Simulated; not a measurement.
## Pt: Ir on the Pt sites

These are results of an electronic-structure code, DFT r2SCAN, scalar-relativistic, plane waves, PAW, not measurements. Run with 500 eV cutoff, 8×8×8 k-mesh, Gaussian smearing of 0.10 eV, no spin polarisation.

Reference structure (relaxed):

```
Pt
1.0
    -3.94022    3.94022    0.00000
    -3.94022    0.00000    3.94022
     0.00000    3.94022    3.94022
Pt
8
Direct
  0.00000 0.00000 0.00000
  0.50000 0.00000 0.00000
  0.00000 0.50000 0.00000
  0.00000 0.00000 0.50000
  0.50000 0.50000 0.00000
  0.50000 0.00000 0.50000
  0.00000 0.50000 0.50000
  0.50000 0.50000 0.50000
```

Ir takes some of the 8 Pt sites (atoms counted from 1 in the order above); cell and atoms are relaxed within the symmetry of each ordered start. A cell counts as relaxed under 0.15 GPa, and some kept their start between the end members' lattices, so volumes are rough. In these cells symmetry holds every atom in place, which can leave the energies too high. The mixing energy is per mixed site over the two end members in this structure and cell, which needn't be the stable phases, so a gain doesn't show that the mixture is stable. These are small ordered cells, not random alloys.

Spin–orbit coupling is left out, which can shift energies with elements as heavy as these.

End members: Pt at 15.29 Å³/atom and Ir at 14.21 Å³/atom.

Do Pt and Ir mix with a gain or a cost in energy here?

With a cost in all cells computed: 73.7 meV/site at x = 0.250 (sites 2 6), 103.2 meV/site at x = 0.375 (sites 4 5 7), 88.7 meV/site at x = 0.500 (sites 2 3 5 8), 105.4 meV/site at x = 0.500 (sites 2 6 7 8), 75.0 meV/site at x = 0.750 (sites 1 2 3 5 6 7), 99.8 meV/site at x = 0.750 (sites 1 2 3 6 7 8).

Run times: 7 of the runs behind this (r2SCAN cell relaxation; inputs of 8 atoms) took 80 s to 9.7 min of wall time each (median 6 min), on one thread of Arm Neoverse V2. Launch command: `dft run input.yaml --threads 1 --pin off --max-ram 2560MiB --backend cpu --events-out ev --progress --plain --runs-dir out`. The hosts were shared, and the program was a development build.
